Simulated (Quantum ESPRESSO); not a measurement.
```
CELL_PARAMETERS angstrom
     -3.47334     3.47334     3.47334
      3.47334    -3.47334     3.47334
      3.47334     3.47334    -3.47334
ATOMIC_POSITIONS crystal
  Na 0.00000 0.50000 0.50000
  Na 0.50000 0.00000 0.50000
  Na 0.50000 0.50000 0.00000
  P  0.00000 0.00000 0.00000
  S  0.34168 0.00000 0.00000
  S  0.00000 0.00000 0.34168
  S  0.00000 0.34168 0.00000
  S  0.65832 0.65832 0.65832
```
Geometry: a computed entry of the Materials Project; it was not checked against measured cells. It is Na3PS4 in I-43m; whether this form has been observed was not checked. Stability against distortions was not tested. Forces on the atoms reach 0.16 eV/Å at this level.

A lattice sum over point charges, one formal value an element (Na +1, P +5, S -2), with no Sternheimer factor, costs far less than a self-consistent run. Taken along the main axis of each site's self-consistent tensor, it gives:

```tsv
site	V along that axis, point charges (a.u.)
Na (atoms 1, 2, 3)	0.006
S (atoms 5, 6, 7, 8)	0.143
```

Q: How do the values of PBE PAW (JTH datasets; density from pw.x of a modified build of Quantum ESPRESSO, gradients reconstructed from it by a script) compare?

A: 
```csv
site,"Vzz, PAW (a.u.)",PAW over point charges
Na,-0.117,-21
S,1.924,13
```
Along that axis the sign differs on Na.  Cores are frozen. Against all-electron runs on small test molecules, this scheme's |Vzz| missed by −3 % on S. Na had no test against all-electron runs.
